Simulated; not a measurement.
An input:

Input:
```yaml
crystal:
  lattice:
    - [0.0, 3.31661, 3.31661]
    - [3.31661, 0.0, 3.31661]
    - [3.31661, 3.31661, 0.0]
  atoms:
    - { symbol: In, position: [0.0, 0.0, 0.0] }
    - { symbol: Sb, position: [0.25, 0.25, 0.25] }
kpoints:
  mp_grid: { grid: [11, 11, 11] }
basis: { xc_grid: 2 }
hamiltonian:
  xc: pbe
  pseudopotentials: { paw: { folder: ./paw }, kind: paw }
scf:
  occupations: { method: gaussian, width: 0.05 }
relax:
  f_tol: 0.01
  max_steps: 60
  cell: { stress_tol: 0.004 }
output: { eigenvalues: true }
```

Q: How many symmetry operations and irreducible k-points will the run report?

A: 24 operations, 56 of 1331 k-points.

Q: With a cutoff of 420 eV, how many plane waves at Γ?

A: 1411.

It took roughly 50 core-seconds on shared server cores.

Space group F-43m (zinc blende). Symmetry was held in the PBE relaxation. Scalar-relativistic: spin–orbit coupling is off unless named, which matters more the heavier the elements.

Potentials: the earlier of the program's two PAW sets.

The program is a plane-wave DFT code.
